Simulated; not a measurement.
A run. Input:

Input:
```yaml
crystal:
  lattice:
    - [3.1887970377, 0.0, 0.0]
    - [-1.5943985189, 2.7615792422, 0.0]
    - [0.0, 0.0, 12.2039152807]
  atoms:
    - { symbol: Si, position: [0.3333333333, 0.6666666667, 0.75] }
    - { symbol: Si, position: [0.6666666667, 0.3333333333, 0.25] }
    - { symbol: Nb, position: [0.3333333333, 0.6666666667, 0.0937358322] }
    - { symbol: Nb, position: [0.6666666667, 0.3333333333, 0.5937358322] }
    - { symbol: Nb, position: [0.6666666667, 0.3333333333, 0.9062641678] }
    - { symbol: Nb, position: [0.3333333333, 0.6666666667, 0.4062641678] }
    - { symbol: N, position: [0.0, 0.0, 0.0] }
    - { symbol: N, position: [0.0, 0.0, 0.5] }
kpoints:
  mp_grid: { grid: [15, 15, 4] }
basis: { xc_grid: 2 }
hamiltonian:
  xc: pbesol
  pseudopotentials: { paw: { folder: ./paw }, kind: paw }
scf:
  occupations: { method: gaussian, width: 0.05 }
relax:
  f_tol: 0.002
  max_steps: 60
  cell: { stress_tol: 0.015 }
output: { eigenvalues: true }
```

Output (shortened):

```
Pseudopotential: Si, paw, valence charge 4
Pseudopotential: Nb, paw, valence charge 13
Pseudopotential: N, paw, valence charge 5
Functional definition: PBEsol
Crystal: 8 atoms, lattice volume = 107.469 Å³
Basis set: ecut = 420 eV, 2105 PW (Γ), exchange–correlation on 48×48×180 points (8 copies of the dense FFT grid, shifted against one another)
Bands: 43, of which v1, the nominal top of the filled ones, is band 35 counted from 1 (34 counted from 0)
Symmetry: 24 space group operations
Space group: P63/mmc (ITA 194), of the structure as read, at distance tolerance 4.8e-5 Å
k-points: 81 of 900
SCF 1 converged in 8 iterations: F = -19988.596314 eV  dr2 = 2.62e-8
relax step   1: F+E_penalty+E_count = -19988.59631385 eV  Δ(F+E_penalty+E_count) = +0.000e0 eV  max|allowed force component| = 2.269e-2 eV/Å  Δτ_max = 0.0000 Å  P = -0.037 GPa  Ω = 107.469 Å³  (8 SCF iters, dr2 threshold 1.00e-7 eV, accepted)
Crystal: 8 atoms, lattice volume = 107.543 Å³
SCF 2 converged in 6 iterations: F = -19988.596875 eV  dr2 = 7.22e-10
relax step   2: F+E_penalty+E_count = -19988.59687535 eV  Δ(F+E_penalty+E_count) = -5.615e-4 eV  max|allowed force component| = 3.888e-2 eV/Å  Δτ_max = 0.0022 Å  P = -0.012 GPa  Ω = 107.543 Å³  energy of the carried Pulay correction = -4.813e-5 eV  (6 SCF …
Crystal: 8 atoms, lattice volume = 107.448 Å³
SCF 3 converged in 6 iterations: F = -19988.597093 eV  dr2 = 1.16e-9
relax step   3: F+E_penalty+E_count = -19988.59709347 eV  Δ(F+E_penalty+E_count) = -2.181e-4 eV  max|allowed force component| = 3.067e-3 eV/Å  Δτ_max = 0.0020 Å  P = +0.100 GPa  Ω = 107.448 Å³  energy of the carried Pulay correction = +1.351e-5 eV  (6 SCF …
Crystal: 8 atoms, lattice volume = 107.516 Å³
SCF 4 converged in 6 iterations: F = -19988.597064 eV  dr2 = 2.24e-11
relax step   4: F+E_penalty+E_count = -19988.59706433 eV  Δ(F+E_penalty+E_count) = +2.914e-5 eV  max|allowed force component| = 3.279e-3 eV/Å  Δτ_max = 0.0002 Å  P = -0.046 GPa  Ω = 107.516 Å³  energy of the carried Pulay correction = -3.030e-5 eV  (6 SCF …
Crystal: 8 atoms, lattice volume = 107.497 Å³
SCF 5 converged in 6 iterations: F = -19988.597080 eV  dr2 = 1.48e-12
relax step   5: F+E_penalty+E_count = -19988.59707955 eV  Δ(F+E_penalty+E_count) = -1.522e-5 eV  max|allowed force component| = 2.426e-4 eV/Å  Δτ_max = 0.0001 Å  P = -0.001 GPa  Ω = 107.497 Å³  energy of the carried Pulay correction = -1.833e-5 eV  (6 SCF …
Crystal: 8 atoms, lattice volume = 107.497 Å³
SCF 6 converged in 8 iterations: F = -19988.597081 eV  dr2 = 4.41e-17
relax step   6: F+E_penalty+E_count = -19988.59708089 eV  Δ(F+E_penalty+E_count) = -1.342e-6 eV  max|allowed force component| = 2.316e-4 eV/Å  Δτ_max = 0.0000 Å  P = -0.001 GPa  Ω = 107.497 Å³  stress off target by 3.45e-3 GPa  SCF on the basis re-selected at …
SCF converged after 8 iterations
Stability not checked: this state was not tested for a lower state beside it, because too few of the mixer's solves of this state at the end of the SCF gave a …
Free energy (F): -19988.597081 eV
Harris-Foulkes:  -19988.597081 eV  (|F-HF|=3.64e-12)
Internal energy: -19988.593532 eV  (E = F + TS)
E sigma→0 (E₀):  -19988.595307 eV
Entropy (-TS):   -0.003549 eV (-0.444 meV/atom)
Fermi energy:    16.941505 eV
--- Per-component energies (eV) ---
  E_band       = -236.672680
  E_kinetic    = 1840.054960
  E_local      = -4014.401745  (includes V_loc(G=0)·N_el)
  E_nonlocal   = 499.450051
  E_hartree    = 1504.555962
  E_xc         = -894.302082
  E_vxc        = -1054.133398  (∫ρ·V_xc dr)
  E_paw        = -13346.302837  (= ΣΔE_a)
  E_vpaw       = -516.756424  (= ΣTr[D̂ρ^β])
  E_aug_tail   = 0.001952  (compensation charges beyond the density's cutoff)
  E_ewald      = -5578.523950
  E_core_change = 0.874157  (= ΣΔE_core)
  E_smearing   = -0.003549  (= −TS)
  E_closure    = 0.000000  (closes the sum)
  Σ components = -19988.597081   (vs F -19988.597081, Δ=0.00e0)
--- Forces (eV/Å), atoms counted from 1 ---
  atom   1  Si     0.00000000     0.00000000     0.00000000
  atom   2  Si     0.00000000     0.00000000     0.00000000
  atom   3  Nb     0.00000000     0.00000000    -0.00023162
  atom   4  Nb     0.00000000     0.00000000    -0.00023162
  atom   5  Nb     0.00000000     0.00000000     0.00023162
  atom   6  Nb     0.00000000     0.00000000     0.00023162
  atom   7  N      0.00000000     0.00000000     0.00000000
  atom   8  N      0.00000000     0.00000000     0.00000000
  max |Σ_I F_I| component: 5.67e-17 eV/Å
--- Stress (GPa, compression-positive) ---
        0.000892       0.000000       0.000000
        0.000000       0.000892       0.000000
        0.000000       0.000000      -0.003449
  P = ⅓ Tr σ = -0.0006 GPa (-0.006 kbar)
--- Band table (eV; the first three rows and the last of 81) ---
  k-point 0: bands = ["-38.5601", "-38.5583", "-38.4241", "-38.4222", "-15.1797", "-15.1386", "-14.4510", "-14.4510", "-14.4486", "-14.4486", "-14.3987", "-14.3511", "-14.3392", "-14.3392", "-14.3368", "-14.3368", "0.5602", "0.6220", "6.5613", "6.9614", …
  k-point 1: bands = ["-38.5598", "-38.5586", "-38.4238", "-38.4225", "-15.1740", "-15.1450", "-14.4507", "-14.4507", "-14.4490", "-14.4490", "-14.3914", "-14.3578", "-14.3389", "-14.3389", "-14.3372", "-14.3372", "0.5691", "0.6128", "6.6109", "6.8908", …
  k-point 2: bands = ["-38.5592", "-38.5592", "-38.4231", "-38.4231", "-15.1598", "-15.1598", "-14.4499", "-14.4499", "-14.4499", "-14.4499", "-14.3743", "-14.3743", "-14.3380", "-14.3380", "-14.3380", "-14.3380", "0.5908", "0.5908", "6.7408", "6.7408", …
  k-point 80: bands = ["-38.4186", "-38.4186", "-38.4171", "-38.4171", "-15.0483", "-15.0483", "-14.9714", "-14.9714", "-14.9635", "-14.9635", "-14.6547", "-14.6547", "-14.4543", "-14.4543", "-14.4340", "-14.4340", "0.9842", "0.9842", "9.5880", "9.5880", …
--- Relaxed structure (5 steps of the walk, 5 accepted, 1 SCFs on fresh bases) ---
  F+E_penalty+E_count = -19988.59708089 eV   max|allowed force component| = 2.316e-4 eV/Å   (the final SCF, on the basis selected at the relaxed cell)
  cell:  # Å, volume = 107.4974 Å³
    - [3.194753764134132, 2.8921387536119418e-11, 0.0]
    - [-1.5973768820921126, 2.766737918561656, 0.0]
    - [-3.6023089368261407e-19, 0.0, 12.161650133409681]
  atoms:
    - { symbol: Si, position: [0.3333333333333333, 0.6666666666666666, 0.7499999999999998] }
    - { symbol: Si, position: [0.6666666666666665, 0.3333333333333333, 0.24999999999999994] }
    - { symbol: Nb, position: [0.3333333333333333, 0.6666666666666666, 0.0936965473881858] }
    - { symbol: Nb, position: [0.6666666666666665, 0.3333333333333333, 0.5936965473881857] }
    - { symbol: Nb, position: [0.6666666666666665, 0.3333333333333333, 0.9063034526118138] }
    - { symbol: Nb, position: [0.3333333333333333, 0.6666666666666666, 0.4063034526118141] }
    - { symbol: N, position: [0.0, 0.0, 0.0] }
    - { symbol: N, position: [0.0, 0.0, 0.4999999999999999] }
```

Cost: about 3 core-minutes (a rough figure) on shared cores.

Space group P6_3/mmc. The start of the workflow was typed in or built on a structure type; neither database checked (COD, Materials Project) lists it. Its standing as an ambient phase is unchecked. Symmetry was held in the PBEsol relaxation; its stability against distortions is not shown here. No spin polarisation was allowed. Scalar-relativistic: spin–orbit coupling is off unless named, which matters more the heavier the elements.

Potentials: the earlier of the program's two PAW sets. The files were generated under PBE; for other functionals the program regenerates the frozen cores, and for LDA and PBEsol the local potential too.

The program is a plane-wave DFT code.
